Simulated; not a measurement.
AlP (zinc blende)

```
CELL_PARAMETERS angstrom
      0.00000     2.73927     2.73927
      2.73927     0.00000     2.73927
      2.73927     2.73927     0.00000
ATOMIC_POSITIONS crystal
  P  0.75000 0.75000 0.75000
  Al 0.00000 0.00000 0.00000
```

The volume is varied about the relaxed value V₀ at fixed cell shape. Symmetry pins the atoms to their sites.

Method: r2SCAN (plane waves to 500 eV, PAW, scalar-relativistic). k mesh 11×11×11 (Γ-centred), Fermi-Dirac smearing 0.05 eV. Stress and pressure are positive under compression. AlP was relaxed with its symmetry unable to fall.

At one point of the scan the stress tensor (GPa) is:

```
   4.58     0.00     0.00
   0.00     4.58     0.00
   0.00     0.00     4.58
```

Which point is it?
A) V/V₀ = 0.985
B) V/V₀ = 0.970
C) V/V₀ = 0.955
D) V/V₀ = 0.940

C, V/V₀ = 0.955

(Under strain, the slope of the energy per volume gives the stress and its curvature an elastic modulus.)
